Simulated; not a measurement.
AgI (rock salt, Fm-3m) under volume change, LDA (plane waves, PAW), scaled uniformly.

```json
[
 {"V (Å³/atom)": "23.359", "E − E(relaxed) (meV/atom)": "(withheld)", "P (GPa)": "(withheld)", "gap on the k-mesh (eV)": "(withheld)"},
 {"V (Å³/atom)": "24.129", "E − E(relaxed) (meV/atom)": "(withheld)", "P (GPa)": "(withheld)", "gap on the k-mesh (eV)": "(withheld)"},
 {"V (Å³/atom)": "24.899", "E − E(relaxed) (meV/atom)": "4.3", "P (GPa)": "1.84", "gap on the k-mesh (eV)": "0.07"},
 {"V (Å³/atom)": "25.669", "E − E(relaxed) (meV/atom)": "0.0", "P (GPa)": "0.00", "gap on the k-mesh (eV)": "0.16"},
 {"V (Å³/atom)": "26.439", "E − E(relaxed) (meV/atom)": "3.8", "P (GPa)": "-1.52", "gap on the k-mesh (eV)": "0.24"},
 {"V (Å³/atom)": "27.209", "E − E(relaxed) (meV/atom)": "14.2", "P (GPa)": "-2.78", "gap on the k-mesh (eV)": "0.32"},
 {"V (Å³/atom)": "27.979", "E − E(relaxed) (meV/atom)": "30.2", "P (GPa)": "-3.82", "gap on the k-mesh (eV)": "0.40"}
]
```

Problem. Some entries are withheld; supply them.

Solution. 
- 24.129, E − E(relaxed) (meV/atom): 18.3
- 24.129, P (GPa): 4.07
- 24.129, gap on the k-mesh (eV): 0.00
- 23.359, E − E(relaxed) (meV/atom): 44.2
- 23.359, P (GPa): 6.76
- 23.359, gap on the k-mesh (eV): 0.00

Problem. What does a third-order Birch–Murnaghan fit give for V₀, B₀ and B′?

Solution. V₀ = 25.67 Å³/atom, B₀ = 55.8 GPa, B′ = 5.3.

This is a known high-pressure phase of the composition, relaxed here at zero pressure with LDA under the symmetry of its start, then scaled; all values are static, without temperature. At the relaxed volume, phonons on a q-mesh show weakly imaginary modes. The run is not spin-polarised. Spin–orbit coupling is left out wherever it is not named.

Potentials: the later of the program's two PAW sets.
